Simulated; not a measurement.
According to plane-wave PAW PBEsol, C in the hexagonal phase (P6_3/mmc; C on 4f, C on 4f, C on 4e) relaxes to a = 2.508 Å, c = 12.368 Å. C on 4f has 4 nearest neighbours from 1.54 Å (tetrahedral); C on 4f has 4 nearest neighbours from 1.54 Å (tetrahedral); C on 4e has 4 nearest neighbours from 1.54 Å (tetrahedral).

The Kohn–Sham gap is 4.33 eV (indirect). The valence maximum lies at Γ and the conduction minimum on the Γ–M line, 74 % of the way from Γ (6 equivalent valleys). HSE06 on the same cell gives 5.62 eV. Electrons at the band edge weigh 0.23, 0.74, 1.4 mₑ (principal values).

An equation-of-state fit gives a bulk modulus of 450 GPa. The relaxed-ion elastic constants in GPa are C11 = 1190, C12 = 108, C13 = 50.7, C33 = 1260, C44 = 487. The elastic constants imply a Debye temperature near 2230 K. Perturbation theory gives ε∞ = 5.81 (xx = yy), 5.97 (zz).

The workflow started from a Materials Project entry (that database holds measured and hypothetical structures alike). Its sites differ from those of the usual phase in this space group: another stacking or structure type. The PBEsol relaxation kept the symmetry of its start; whether a distortion lowers the energy is not shown.

Potentials: the earlier of the program's two PAW sets. The files were generated under PBE; for other functionals the program regenerates the frozen cores, and for LDA and PBEsol the local potential too.
